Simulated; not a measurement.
Ca2AsI (started from an entry of an open crystallographic database), relaxed with r2SCAN, was run in a plane-wave code under altered settings. All numbers are computed, without spin polarisation but where a row says otherwise.

```
CELL_PARAMETERS angstrom
2.19170 1.26538 7.45736
-2.19170 1.26538 7.45736
0.00000 -2.53075 7.45736
ATOMIC_POSITIONS crystal
Ca 0.23114 0.23114 0.23114
Ca 0.76886 0.76886 0.76886
As 0.50000 0.50000 0.50000
I 0.00000 0.00000 0.00000
```

The base run's other keys:
```yaml
kpoints:
  mp_grid: { grid: [6, 6, 6] }
hamiltonian:
  xc: r2scan
scf:
  occupations: { method: fixed }
  n_extra_bands: 5
```

It takes 7 iterations with 3105 plane waves at 500 eV and 32 k points, and leaves a mean stress of -0.01 GPa. The gap over this mesh is 1.882 eV. It ran on 4 threads of Arm Neoverse N1, on a shared host.

Outcomes, with energy and stress as changes against the base:
```csv
setting,outcome,ΔF (meV/atom),Δ mean stress (GPa),gap on the mesh (eV),iterations,wall time
scf.occupations: tetrahedron,"converged, warned",0.0,–,1.882,7,11 s
scf.occupations: cold 0.05,converged,0.0,0.00,1.882,7,11 s
scf.mixing.beta: 0.05,converged,0.0,0.00,1.882,8,12 s
basis.ecutwfc: 350,"converged, warned",+5.4,0.00,1.880,7,6.1 s
scf.mixing.beta: 1.0,converged,0.0,0.00,1.882,7,11 s
basis.xc_grid: 3,converged,0.0,0.00,1.882,7,10 s
scf.mixing.ndim: 1,converged,0.0,0.00,1.882,19,16 s
scf.n_extra_bands: 0,converged,0.0,0.00,1.882,7,9.6 s
"kpoints.mp_grid.grid: [4, 4, 4]",converged,+2.8,+0.03,1.880,7,5.7 s
scf.occupations: gaussian 0.2,converged,0.0,0.00,1.882,7,11 s
scf.mixing.ndim: 30,converged,0.0,0.00,1.882,6,11 s
basis.ecutrho_ratio: 8,converged,0.0,0.00,1.882,7,12 s
basis.ecutwfc: 600,converged,-0.6,0.00,1.882,7,12 s
scf.mixing.beta: 0.005,converged,0.0,0.00,1.882,12,31 s
```
A dash marks a value that wasn't obtained or can't be compared. Stress is positive in compression. The base took 14 s.

- scf.occupations: tetrahedron. Warned: band table not solved further, tetrahedron derivatives may miss energy slope.
- basis.ecutwfc: 350. 1847 plane waves in place of 3105. The free energy moves by +5.4 meV an atom, the mean stress by 0.00 GPa and the gap on the mesh by -0.001 eV (to 1.880). The basis is too small: these are errors of the cutoff. Warned: cutoff below recommended.
- kpoints.mp_grid.grid: [4, 4, 4]. The free energy moves by +2.8 meV an atom, the mean stress by +0.03 GPa and the gap on the mesh by -0.002 eV (to 1.880). The mesh is too coarse.

Within 1 meV an atom, 0.1 GPa and 0.005 eV of the base stay: scf.occupations: tetrahedron; scf.occupations: cold 0.05; scf.mixing.beta: 0.05; scf.mixing.beta: 1.0; basis.xc_grid: 3; scf.mixing.ndim: 1; scf.n_extra_bands: 0; scf.occupations: gaussian 0.2; scf.mixing.ndim: 30; basis.ecutrho_ratio: 8; basis.ecutwfc: 600; scf.mixing.beta: 0.005.

No spin-orbit coupling is included; it can move band edges with weight on the heavy atoms by tenths of an eV.
